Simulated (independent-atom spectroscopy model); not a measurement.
**Simulated characterisation of Ho₃Th**

Density 9.478 g/cm³ (from a DFT-relaxed cell); formula mass 727 g/mol; mass fractions Ho 68.1 %, Th 31.9 %.

**X-ray fluorescence.** Calculated with the Sherman equation for a thick sample under monochromatic light: primary fluorescence only, ideal detector. Only a fixed set of main lines is modelled (Kα, Kβ; from Sc Lℓ, Lη, Lα, Lβ1-4,6,15, Lγ1-3; from Gd Mα and Mβ, which are rough), and Siegbahn partners within 80 eV are merged at their weighted mean. Lines under 1 keV or 0.3 % are left out.

Conditions: 20.216 keV photons, incidence 30°, take-off 60° from the surface.

| energy (keV) | assignment | relative intensity | depth (μm) |
| --- | --- | --- | --- |
| 1.348 | Ho Mα1,2 | 0.61 | 0.39 |
| 2.996 | Th Mα1,2 | 3.6 | 0.68 |
| 3.147 | Th Mβ | 2.9 | 0.76 |
| 5.943 | Ho Lℓ | 1.1 | 1.9 |
| 6.716 | Ho Lα1,2 | 31.4 | 2.4 |
| 6.790 | Ho Lη | 0.53 | 2.4 |
| 7.471 | Ho Lβ4 | 5.3 | 2.8 |
| 7.526 | Ho Lβ1 | 24.2 | 2.9 |
| 7.635 | Ho Lβ6 | 0.39 | 2.9 |
| 7.653 | Ho Lβ3 | 7.6 | 3.0 |
| 7.910 | Ho Lβ2,15 | 7.0 | 3.1 |
| 8.757 | Ho Lγ1 | 3.7 | 2.5 |
| 9.072 | Ho Lγ2,3 | 2.4 | 2.3 |
| 11.118 | Th Lℓ | 5.1 | 3.0 |
| 12.809 | Th Lα2 | 10.9 | 3.7 |
| 12.968 | Th Lα1 | 97.1 | 3.8 |
| 14.511 | Th Lη | 2.5 | 4.4 |
| 14.970 | Th Lβ6 | 2.0 | 4.6 |
| 15.619 | Th Lβ2,15 | 28.1 | 4.8 |
| 16.202 | Th Lβ1 | 100.0 | 5.0 |
| 18.980 | Th Lγ1 | 23.7 | 5.3 |

The depth is the 1/e sampling depth of each line in this geometry.

**Electron-excited X-ray lines.** Calculated thin-foil intensities (RBEB ionisation, xraylib yields and rates) for an ideal detector. Only a fixed set of main lines is modelled (Kα, Kβ; from Sc Lℓ, Lη, Lα, Lβ1-4,6,15, Lγ1-3; from Gd Mα and Mβ, which are rough), and Siegbahn partners within 80 eV are merged at their weighted mean. Lines under 0.5 % are left out.

Conditions: 200 keV beam, spectrum up to 20 keV.

| energy (keV) | assignment | relative intensity |
| --- | --- | --- |
| 1.348 | Ho Mα1,2 | 100.0 |
| 1.388 | Ho Mβ | 35.5 |
| 2.996 | Th Mα1,2 | 55.6 |
| 3.147 | Th Mβ | 32.5 |
| 5.943 | Ho Lℓ | 3.8 |
| 6.716 | Ho Lα1,2 | 87.7 |
| 6.790 | Ho Lη | 1.0 |
| 7.471 | Ho Lβ4 | 7.4 |
| 7.526 | Ho Lβ1 | 38.8 |
| 7.635 | Ho Lβ6 | 0.88 |
| 7.653 | Ho Lβ3 | 10.2 |
| 7.910 | Ho Lβ2,15 | 14.9 |
| 8.757 | Ho Lγ1 | 6.8 |
| 9.072 | Ho Lγ2,3 | 4.3 |
| 11.118 | Th Lℓ | 1.6 |
| 12.809 | Th Lα2 | 2.7 |
| 12.968 | Th Lα1 | 24.1 |
| 15.619 | Th Lβ2,15 | 5.5 |
| 15.641 | Th Lβ4 | 1.2 |
| 16.202 | Th Lβ1 | 8.6 |
| 16.426 | Th Lβ3 | 1.1 |
| 18.980 | Th Lγ1 | 1.9 |
